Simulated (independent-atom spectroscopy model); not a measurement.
Computed as the mass-weighted sum of elemental attenuation coefficients from the Elam tables.

Problem. What fraction of a narrow beam of 80 keV photons passes 0.65 mm of Nd₂ThS₅ (density 5.98 g/cm³)?

Solution. The formula mass is 680.9 g/mol (xraylib weights).

| element | atoms | mass fraction | μ/ρ (cm²/g) | product |
| --- | --- | --- | --- | --- |
| Nd | 2 | 0.4238 | 4.840 | 2.051 |
| Th | 1 | 0.3407 | 3.177 | 1.083 |
| S | 5 | 0.2355 | 0.2586 | 0.06090 |

The sum is μ/ρ = 3.195 cm²/g, so μ = 19.10 cm⁻¹ and the transmission is exp(−μt) = 0.289.
